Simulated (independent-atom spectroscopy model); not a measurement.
## Sm₂Re₃B₆: X-ray fluorescence

Material: Sm₂Re₃B₆, density 11.358 g/cm³ (from a DFT-relaxed cell). Calculated with the Sherman equation for a thick sample under monochromatic light: primary fluorescence only, ideal detector. Only a fixed set of main lines is modelled (Kα, Kβ; from Sc Lℓ, Lη, Lα, Lβ1-4,6,15, Lγ1-3; from Gd Mα and Mβ, which are rough), and Siegbahn partners within 80 eV are merged at their weighted mean. Lines under 1 keV or 0.3 % are left out.

Conditions: 30 keV photons, incidence 45°, take-off 45° from the surface.

```
energy (keV)  assignment  relative intensity  depth (μm)
       1.837    Re Mα1,2                 3.0        0.31
       1.901       Re Mβ                0.86        0.27
       4.993       Sm Lℓ                0.43         1.3
       5.633    Sm Lα1,2                14.1         1.7
       6.196      Sm Lβ4                 2.9         2.2
       6.206      Sm Lβ1                11.2         2.2
       6.317      Sm Lβ3                 4.4         2.3
       6.587   Sm Lβ2,15                 3.4         2.5
       7.183      Sm Lγ1                 2.0         2.2
       7.482    Sm Lγ2,3                 1.7         2.1
       7.604       Re Lℓ                 3.8         2.2
       8.646    Re Lα1,2               100.0         2.8
       9.027       Re Lη                 1.9         3.1
       9.845      Re Lβ4                15.5         3.7
       9.910      Re Lβ6                 1.6         3.8
      10.010      Re Lβ1                92.1         3.9
      10.159      Re Lβ3                20.6         4.0
      10.274   Re Lβ2,15                26.5         4.1
      11.685      Re Lγ1                15.9         3.5
      12.050    Re Lγ2,3                 7.5         3.1
```

The depth is the 1/e sampling depth of each line in this geometry.

No peak is listed for B: its lines are not excited, lie outside the range or fall under the cut.
